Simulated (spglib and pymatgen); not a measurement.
A powder of WSe2 is hexagonal.

Simulated powder pattern, Mo Kα, λ = 0.71073 Å (kinematic, ideal powder, no thermal factors, no anomalous dispersion; the 18 strongest lines at most, above 1 %, up to 2θ = 45°):

```csv
2θ (°),I/Imax (%)
2.74,100
5.48,94
6.85,20
14.21,26
14.27,8.7
15.24,16
16.44,43
17.17,57
19.80,17
20.79,45
24.74,24
25.36,14
30.27,12
32.53,12
34.34,13
35.34,10.0
39.48,10.0
41.29,11
```

What lattice and cell parameters give these lines?

Centring P, a = 3.3181 Å, b = 3.3181 Å, c = 29.7395 Å, α = 90.00°, β = 90.00°, γ = 120.00°. Lines: 2.74° (0002), 5.48° (0004), 6.85° (0005), 14.21° (1 0 -1 0), 14.27° (1 0 -1 1), 15.24° (1 0 -1 4), 16.44° (1 0 -1 6), 17.17° (1 0 -1 7), 19.80° (1 0 -1 10), 20.79° (1 0 -1 11), 24.74° (1 1 -2 0), 25.36° (1 1 -2 4), 30.27° (2 0 -2 7), 32.53° (2 0 -2 11), 34.34° (1 1 -2 17), 35.34° (1 1 -2 18), 39.48° (2 1 -3 7), 41.29° (2 1 -3 11). The structure behind the pattern has space group P-6m2 (No. 187); the lines alone need not fix it.

The structure is the DFT-relaxed one (GGA, GGA+U or r2SCAN) of Materials Project entry mp-1025572. By spglib and pymatgen, symprec 0.01 Å.
